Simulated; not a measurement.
TaAl (CsCl type, Pm-3m) at seven volumes, PBEsol in a plane-wave PAW code, scaled uniformly. One row is withheld.

```
V (Å³/atom)  P (GPa)
-----------  -------
14.857         18.31
15.346         11.27
15.836          5.21
16.326          0.00
16.816             ?
17.305         -8.36
17.795        -11.66
```

**Question.** Fit the shown pressures and predict the withheld one.

**Answer.** P = (3/2)B₀(x^(7/2) − x^(5/2))[1 + (3/4)(B′ − 4)(x − 1)] with x = (V₀/V)^(2/3). Least squares on the six rows gives V₀ = 16.326 Å³/atom, B₀ = 161 GPa, B′ = 4.00. At V = 16.816, x = 0.9805 and P = -4.49 GPa. The run itself gave -4.49 GPa.

The start of the workflow was typed in or built on a structure type; neither database checked (COD, Materials Project) lists it. Whether it is the stable phase at ambient conditions was not checked. Symmetry was held in the PBEsol relaxation. At this level the phase is mechanically unstable. The run is not spin-polarised. Spin–orbit coupling is left out wherever it is not named.

Potentials: the earlier of the program's two PAW sets. The files were generated under PBE; for other functionals the program regenerates the frozen cores, and for LDA and PBEsol the local potential too.
